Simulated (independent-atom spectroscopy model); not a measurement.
Simulated ion backscattering from a thin film (Rutherford cross sections with L'Ecuyer screening, mean atomic weights, no energy loss or resonances); ideal resolution, and atoms about as light as the ion give no peak. Conditions: 0.3 MeV ¹H ions, scattering angle 150°.

**Question.** Which composition gives this spectrum?

```csv
energy (keV),relative intensity
262.4,3.4
293.2,74.6
294.3,100.0
```

In this model the signal per atom, relative to the largest, is 0.0338 for the peak at 262.4, 0.746 for the peak at 293.2, 1.00 for the peak at 294.3.

A. HoSiPt
B. HoSiPt₂
C. HoSi₂Pt₂
D. Ho₂Si₂Pt

**Answer.** A. Assignments: 262.4 Si, 293.2 Ho, 294.3 Pt. Intensity over signal per atom gives Si 3.4/0.0338 ≈ 100, Ho 74.6/0.746 ≈ 100, Pt 100.0/1.00 ≈ 100, in the ratio 1 : 1 : 1.
